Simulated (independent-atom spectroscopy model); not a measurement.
Monte Carlo simulation with 6000 electron tracks, free-atom Dirac elastic cross sections and the Joy-Luo stopping power; no straggling, secondaries or channelling. Densities come from database cells, mostly DFT-relaxed, and some compounds are hypothetical. Beam energy 25 keV, normal incidence.

Q: Order these materials by backscatter coefficient, smallest first.
A. Ba₂YRuO₆ (6.422 g/cm³)
B. Dy₅SbAu₂ (10.523 g/cm³)
C. NaPS₃ (2.054 g/cm³)
D. MgCu₄As₂Cl₂O₈ (4.418 g/cm³)

A: C (0.17), D (0.24), A (0.35), B (0.46).

Run times: 4 timed runs behind this (inputs of 10 to 20 atoms) took 1.2 to 2.9 s of wall time each, on one thread of Intel Xeon at 2.6 GHz (Ice Lake). The hosts were shared with other jobs, which can slow a run.
